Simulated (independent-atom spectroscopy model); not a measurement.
X-ray reflectivity of In / CoSi₂ / InP / B₄C / Si

Simulated: specular X-ray reflectivity by Parratt recursion with Névot-Croce roughness and Henke factors; no beam divergence or background; θ is the grazing angle of incidence, not 2θ. Photon energy 6930.3 eV; layers from the top.

```
layer  density (g/cm³)  thickness (nm)  roughness of its top (nm)
   In             6.29              19                       0.77
CoSi₂             4.38            6.81                       0.96
  InP             4.79            21.8                       0.23
  B₄C             2.42            17.7                        0.4
   Si             2.33       substrate                       0.67
```

(θ (°), log₁₀ R): (0.070, -0.02), (0.090, -0.03), (0.110, -0.03), (0.130, -0.04), (0.150, -0.05), (0.170, -0.06), (0.190, -0.06), (0.210, -0.07), (0.230, -0.08), (0.250, -0.10), (0.270, -0.11), (0.290, -0.13), (0.310, -0.15), (0.330, -0.18), (0.350, -0.23), (0.370, -0.32), (0.390, -0.41), (0.410, -0.57), (0.430, -0.78), (0.450, -0.95), (0.470, -1.26), (0.490, -1.58), (0.510, -1.41), (0.530, -1.37), (0.550, -1.52), (0.570, -1.62), (0.590, -1.59), (0.610, -1.67), (0.630, -1.97), (0.650, -2.42), (0.670, -2.36), (0.690, -2.15), (0.710, -2.20), (0.730, -2.41), (0.750, -2.43), (0.770, -2.25), (0.790, -2.21), (0.810, -2.41), (0.830, -2.80), (0.850, -2.91)

The reflectivity stays below one half from 0.37° on. Away from its ends the grid shows 4 minima deeper than 0.02 in log₁₀ R, and log₁₀ R is -2.9 at 0.85°. Above the critical angle this step would barely resolve the fastest fringes.
